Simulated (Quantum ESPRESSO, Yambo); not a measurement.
# Quasiparticle gap of K2Se

```
CELL_PARAMETERS angstrom
      0.00000     3.80429     3.80429
      3.80429     0.00000     3.80429
      3.80429     3.80429     0.00000
ATOMIC_POSITIONS crystal
  K  0.25000 0.25000 0.25000
  K  0.75000 0.75000 0.75000
  Se 0.00000 0.00000 0.00000
```

Cell and atoms were relaxed with PBEsol from Materials Project entry mp-8426, within its symmetry.

Starting point: norm-conserving PBE (stringent potentials; Quantum ESPRESSO, 104 Ry, no spin-orbit coupling). G0W0 in Yambo: 2×2×2 Γ-centred k mesh, bands 10 to 309 and a 12 Ry block in the screening, 309 bands in G with the Bruneval-Gonze terminator, plasmon pole fitted at 27.2 eV.

```json
{
  "PBE gap along the band path": "2.22 eV",
  "PBE gap between the mesh's edge points (X → Γ)": "2.22 eV",
  "G0W0 gap between the same points": "3.73 eV",
  "PBE smallest direct gap on the mesh (at Γ)": "2.38 eV",
  "G0W0 direct gap at that point": "3.86 eV"
}
```

| k point | band | E PBE (eV) | E QP (eV) | shift (eV) | Z |
|---|---|---|---|---|---|
| Γ | VB | -0.16 | -1.47 | -1.31 | 0.80 |
| Γ | CB | 2.22 | 2.40 | 0.18 | 0.84 |
| L | VB | -0.04 | -1.36 | -1.32 | 0.80 |
| L | CB | 4.63 | 5.04 | 0.41 | 0.84 |
| X | VB | 0.00 | -1.34 | -1.34 | 0.80 |
| X | CB | 3.39 | 3.53 | 0.14 | 0.85 |

Energies count from the PBE valence-band maximum.

Nearest settings tried, and what they do to the gap: 165 bands in G: -6 meV; 165 bands in W, 165 bands in G: -58 meV; 7 Ry block (283 vectors against 537): -58 meV. Not varied: mesh. So the settings aren't converged at that level. The k mesh is coarse.

Spin-orbit splittings are left out.
